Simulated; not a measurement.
Two-dimensional Ti, first-principles data

Ti:
```xyz
4
Lattice="5.0870 0.0000 0.0000 0.0000 5.0870 0.0000 0.0000 0.0000 26.0000" Properties=species:S:1:pos:R:3 pbc="T T F"
Ti     0.9135     3.4570    13.0000
Ti     4.1735     1.6300    13.0000
Ti     1.6300     0.9135    13.0000
Ti     3.4570     4.1735    13.0000
```
Free-standing layer in the xy plane with vacuum along z and no interaction between images.

Method: the unnamed program at the PBE level (PAW). Lattice and atoms are relaxed at this level; other levels are named.

### Structure

- In-plane lattice: a = 5.087 Å
- Distance between the outermost nuclei: 0.00 Å

### Electronic structure

- Electronic character: metallic
- Work function: 4.27 eV

Space group P4/mbm. The layer was typed in or built on a layer type; whether it exists free-standing was not checked. It is flat by the symmetry kept. The PBE relaxation kept the symmetry of its start; its stability against distortions is not shown here. The run is not spin-polarised.

Potentials: the later of the program's two PAW sets.
